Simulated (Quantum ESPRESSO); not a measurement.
CsMgP(H6O5)2 (F-43m) under strain

```
CELL_PARAMETERS angstrom
      0.00000     5.06773     5.06773
      5.06773     0.00000     5.06773
      5.06773     5.06773     0.00000
ATOMIC_POSITIONS crystal
  Cs 0.25000 0.25000 0.25000
  Mg 0.00000 0.00000 0.00000
  H  0.73907 0.37731 0.14455
  H  0.73907 0.14455 0.73907
  H  0.37731 0.73907 0.73907
  H  0.14455 0.73907 0.37731
  H  0.73907 0.14455 0.37731
  H  0.37731 0.73907 0.14455
  H  0.14455 0.73907 0.73907
  H  0.73907 0.37731 0.73907
  H  0.73907 0.73907 0.14455
  H  0.37731 0.14455 0.73907
  H  0.14455 0.37731 0.73907
  H  0.73907 0.73907 0.37731
  P  0.75000 0.75000 0.75000
  O  0.79446 0.20554 0.20554
  O  0.79446 0.20554 0.79446
  O  0.20554 0.79446 0.79446
  O  0.20554 0.79446 0.20554
  O  0.79446 0.79446 0.20554
  O  0.20554 0.20554 0.79446
  O  0.66091 0.66091 0.01727
  O  0.66091 0.01727 0.66091
  O  0.66091 0.66091 0.66091
  O  0.01727 0.66091 0.66091
```
The cell comes from the Materials Project (a computed structure). It is CsMgP(H6O5)2 in F-43m; whether this form has been observed was not checked. Stability against distortions was not tested. Forces on the atoms reach 0.27 eV/Å at this level.

Isotropic strain: all lattice vectors are scaled together, so the volume changes by about three times as much; fractional positions kept.

Method: field gradients by a PBE PAW density (pw.x of a modified build of Quantum ESPRESSO, JTH datasets) with the all-electron reconstruction of Petrilli and co-workers, 30 Ha, k-mesh 4×4×4 through Γ. Values are those of the named site's first atom. Cores are frozen. Against all-electron runs on small test molecules, this scheme's |Vzz| missed by −3 to +1 % on H, −2 to +6 % on O. Cs, Mg, P had no test against all-electron runs. Spin–orbit coupling is left out, a limit on Cs.

| lattice scale factor | Vzz H (a.u.) | Vzz O2 (a.u.) |
|---|---|---|
| 0.98 | 0.323 | 0.807 |
| 1 | 0.275 | 0.904 |
| 1.02 | 0.233 | 1.000 |
